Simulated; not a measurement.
Mo₂N (anti-anatase, space group No. 141) at seven volumes, PBE in a plane-wave PAW code, shape and atoms relaxed at each. One row is withheld.

```csv
V (Å³/atom),P (GPa)
11.012,34.22
11.375,20.88
11.738,9.56
12.101,0.00
12.465,-8.02
12.828,-14.66
13.191,?
```

Problem. Fit the shown pressures and predict the withheld one.

Solution. P = (3/2)B₀(x^(7/2) − x^(5/2))[1 + (3/4)(B′ − 4)(x − 1)] with x = (V₀/V)^(2/3). Least squares on the six rows gives V₀ = 12.103 Å³/atom, B₀ = 290 GPa, B′ = 4.73. At V = 13.191, x = 0.9442 and P = -20.38 GPa. The run itself gave -20.15 GPa.

Space group I4_1/amd (anti-anatase). The first step of the workflow began from a Materials Project structure, measured or hypothetical; the Crystallography Open Database files this formula in space group No. 141, but the cells were not matched. Its standing as an ambient phase is unchecked. The PBE relaxation kept the symmetry of its start. At this level the phase is dynamically unstable (imaginary phonons). The run is not spin-polarised.

Potentials: the later of the program's two PAW sets.
